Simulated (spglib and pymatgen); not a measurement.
**BaTiO$_{3}$: a form to analyse**

A powder of BaTiO$_{3}$ is trigonal.

Simulated powder pattern, Cu Kα, λ = 1.54184 Å (kinematic, ideal powder, no thermal factors, no anomalous dispersion; the 18 strongest lines at most, above 1 %, up to 2θ = 90°):

| 2θ (°) | I/Imax (%) |
|---|---|
| 22.04 | 38 |
| 31.32 | 100 |
| 31.41 | 99 |
| 38.55 | 13 |
| 38.70 | 38 |
| 44.94 | 68 |
| 50.54 | 11 |
| 50.66 | 10.0 |
| 55.68 | 19 |
| 55.86 | 38 |
| 55.91 | 19 |
| 65.34 | 19 |
| 65.55 | 20 |
| 69.97 | 4.5 |
| 74.29 | 16 |
| 74.44 | 16 |
| 78.70 | 8.4 |
| 83.01 | 9.9 |

**Question.** What lattice and cell parameters give these lines?

**Answer.** Centring R, a = b = 5.697 Å, c = 7.007 Å, α = β = 90.00°, γ = 120.00°. Lines: 22.04° (1 0 -1 1), 31.32° (0 1 -1 2), 31.41° (1 1 -2 0), 38.55° (0003), 38.70° (0 2 -2 1), 44.94° (2 0 -2 2), 50.54° (1 1 -2 3), 50.66° (2 1 -3 1), 55.68° (1 0 -1 4), 55.86° (1 2 -3 2), 55.91° (3 0 -3 0), 65.34° (0 2 -2 4), 65.55° (2 2 -4 0), 69.97° (0 3 -3 3)+(3 0 -3 3), 74.29° (2 1 -3 4), 74.44° (3 1 -4 2), 78.70° (2 2 -4 3), 83.01° (0 4 -4 2). The structure behind the pattern has space group R3m, hexagonal axes (No. 160); the lines alone need not fix it.

The structure is the DFT-relaxed one (GGA, GGA+U or r2SCAN) of Materials Project entry mp-5020. Worked out with spglib and pymatgen to 0.01 Å.
